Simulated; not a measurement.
The relaxed structure here is a generated cell of GePd3: the first start was made by placing the elements on the sites of a structure type, and the end was not matched to a known phase here, so it may be hypothetical.

The end point of a relaxation of GePd3. Space group P6₃/mmc (No. 194), AFLOW prototype A3B_hP8_194_h_c (D0_19, as in Ni3Sn). Method: r2SCAN (plane waves to 500 eV, PAW, scalar-relativistic).

```cif
data_Ge2Pd6
_chemical_formula_sum 'Pd6 Ge2'
_space_group_name_H-M_alt 'P63/mmc'
_space_group_IT_number 194
_space_group_name_Hall '-P 6c 2c'
_cell_length_a 5.56900
_cell_length_b 5.56900
_cell_length_c 4.40015
_cell_angle_alpha 90.000
_cell_angle_beta 90.000
_cell_angle_gamma 120.000
loop_
_atom_site_label
_atom_site_type_symbol
_atom_site_symmetry_multiplicity
_atom_site_Wyckoff_symbol
_atom_site_fract_x
_atom_site_fract_y
_atom_site_fract_z
_atom_site_occupancy
Pd1 Pd 6 h 0.33929 0.16965 0.25000 1
Ge1 Ge 2 c 0.33333 0.66667 0.25000 1
```

For GePd3, the volume per atom comes out as 14.77 Å³ and the band gap is no gap (metallic). The density of states at the Fermi level is about 0.34 states/eV/atom (0.05 eV Fermi–Dirac broadening, 10×10×11 k-mesh) and the shortest distances is Ge–Pd 2.71 Å; Pd–Pd 2.73 Å. The k-mesh is 10×10×11.

Band energies at high-symmetry points (eV from the Fermi level; labels of this space group; no spin-orbit coupling), from −5 eV up to 4.9 eV:

```json
[
 {"point": "Γ", "energies": "-4.97 -4.97 -4.34 -4.34 -4.30 -4.30 -4.18 -3.55 -3.20 -3.20 -2.95 -2.95 -2.95 -2.08 -2.08 -1.92 -1.92 -1.58 -1.58 -1.55 -1.42 -1.42 -0.74 -0.66 -0.58 -0.32 -0.30 0.54 0.54 1.46 1.46 3.60 4.07"},
 {"point": "M", "energies": "-4.92 -4.57 -4.44 -4.23 -4.03 -3.99 -3.93 -3.79 -3.53 -3.34 -3.04 -2.97 -2.92 -2.55 -2.38 -2.22 -2.15 -2.02 -1.85 -1.75 -1.73 -1.57 -1.39 -1.23 -0.54 -0.53 0.53 1.69 2.27 2.51 2.62 3.27"},
 {"point": "K", "energies": "-4.99 -4.99 -4.69 -4.19 -4.19 -4.12 -4.11 -3.78 -3.78 -3.54 -3.54 -3.27 -2.84 -2.76 -2.76 -2.34 -2.34 -1.97 -1.81 -1.81 -1.66 -1.59 -1.59 -1.44 -1.14 -1.14 -0.55 1.15 1.15 2.54 3.04 3.04 4.25 4.31 4.38 4.38"},
 {"point": "A", "energies": "-4.95 -4.95 -4.95 -4.95 -4.21 -4.21 -4.21 -4.21 -4.10 -4.10 -3.34 -3.34 -2.42 -2.42 -2.42 -2.42 -2.26 -2.26 -2.26 -2.26 -2.21 -2.21 -1.32 -1.32 -1.32 -1.32 -0.66 -0.66 -0.39 -0.39 -0.16 -0.16 -0.16 -0.16 3.01 3.01"},
 {"point": "L", "energies": "-4.99 -4.99 -4.70 -4.70 -4.54 -4.54 -4.00 -4.00 -3.97 -3.97 -3.69 -3.69 -3.20 -3.20 -3.03 -3.03 -2.55 -2.55 -2.47 -2.47 -2.26 -2.26 -1.82 -1.82 -1.44 -1.44 -0.89 -0.89 -0.71 -0.71 0.34 0.34 1.08 1.08"},
 {"point": "H", "energies": "-4.64 -4.64 -4.42 -4.42 -4.13 -4.13 -4.06 -4.06 -3.90 -3.90 -3.22 -3.22 -2.80 -2.80 -2.76 -2.76 -2.28 -2.28 -2.23 -2.23 -1.67 -1.67 -1.46 -1.46 -0.80 -0.80 -0.75 -0.75 -0.67 -0.67 2.87 2.87 4.47 4.47"}
]
```

No spin polarisation in the result.

The run could not lose the symmetry of its start: the end is stationary, and may be a saddle point rather than a minimum.
